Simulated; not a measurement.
Sn:
```xyz
1
Lattice="-1.6212 1.6212 2.6025 1.6212 -1.6212 2.6025 1.6212 1.6212 -2.6025" Properties=species:S:1:pos:R:3 pbc="T T T"
Sn     0.0000     0.0000     0.0000
```

Relaxed with r²SCAN. Special points in fractions of this cell's reciprocal vectors: Γ (0.000, 0.000, 0.000); X (0.000, 0.000, 0.500); P (0.250, 0.250, 0.250); N (0.000, 0.500, 0.000); M (0.500, 0.500, -0.500); S (0.347, 0.653, -0.347); S0 (-0.347, 0.347, 0.347); R (-0.194, 0.194, 0.500); G (0.500, 0.500, -0.194).

Problem. List the band energies nearest the Fermi level at these points for r²SCAN in a plane-wave PAW code.

Solution. In eV from the Fermi level; about four levels below and three above (degenerate sets whole), none deeper than 8.9 eV; … stands for higher levels left out; points with the same levels are listed once.

```
k                    below           above
-  -----------------------  --------------
Γ                        –  7.99 8.05 8.05
X              -4.33 -3.57     1.08 2.14 …
P        -4.10 -1.95 -1.95          0.41 …
N              -7.09 -4.93     4.59 7.28 …
M              -6.41 -4.60     3.30 3.30 …
S        -5.76 -2.97 -2.56          4.84 …
R  -4.75 -2.22 -1.44 -0.37               …
```

Space group I4/mmm (body-centred tetragonal). This cell, with c much longer than a, is a hypothetical form of tin, neither white tin nor its body-centred tetragonal high-pressure phase; it is computed at zero pressure and temperature. The r²SCAN relaxation kept the symmetry of its start. One shear constant comes out slightly negative (C66 = -2.3 GPa), which hints at a mechanical instability, but such small constants of metals are sensitive to the k-mesh. Spin–orbit coupling is left out wherever it is not named.

Potentials: the earlier of the program's two PAW sets.
